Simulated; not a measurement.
TaS2:
```yaml
crystal:
  lattice:
    - [3.29130, 0.00000, 0.00000]
    - [-1.64565, 2.85035, 0.00000]
    - [0.00000, 0.00000, 5.72365]
  atoms:
    - { symbol: Ta, position: [0.00000, 0.00000, 0.00000] }
    - { symbol: S, position: [0.66667, 0.33333, 0.73149] }
    - { symbol: S, position: [0.33333, 0.66667, 0.26851] }
```

Relaxed with LDA. Special points in fractions of this cell's reciprocal vectors: Γ (0.000, 0.000, 0.000); M (0.500, 0.000, 0.000); K (0.333, 0.333, 0.000); A (0.000, 0.000, 0.500); L (0.500, 0.000, 0.500); H (0.333, 0.333, 0.500).

Q: List the band energies nearest the Fermi level at these points for DFT-LDA with PAW potentials.

A: In eV from the Fermi level; about four levels below and three above (degenerate sets whole), none deeper than 8.9 eV; points with the same levels are listed once.

```json
[
 {"k": "Γ", "below": "-0.96 -0.44 -0.44 -0.13", "above": "0.21 0.21 3.80 3.80"},
 {"k": "M", "below": "-3.75 -3.57 -2.09 -0.94", "above": "2.80 3.40 4.21"},
 {"k": "K", "below": "-5.54 -5.54 -3.76 -3.76 -3.06", "above": "1.59 2.21 2.21"},
 {"k": "A", "below": "-3.74 -3.74 -0.69 -0.69", "above": "0.16 0.16 1.18"},
 {"k": "L", "below": "-3.99 -1.94 -1.58 -1.54", "above": "2.79 3.41 4.16"},
 {"k": "H", "below": "-5.30 -4.03 -3.49 -3.49", "above": "1.21 1.21 1.66"}
]
```

Space group P-3m1 (CdI2 type). This is a known high-temperature phase of the composition, computed here at zero pressure and temperature. The cell was relaxed with LDA under the symmetry of its start; whether a distortion lowers the energy is not shown. No spin polarisation was allowed. A crystal of weakly bound layers computed without a dispersion correction: the cell and the soft elastic constants depend strongly on that. With an odd number of electrons in the cell and no spin polarisation, the count alone makes it a metal. Spin–orbit coupling is left out wherever it is not named.

Potentials: the earlier of the program's two PAW sets. The files were generated under PBE; for other functionals the program regenerates the frozen cores, and for LDA and PBEsol the local potential too.
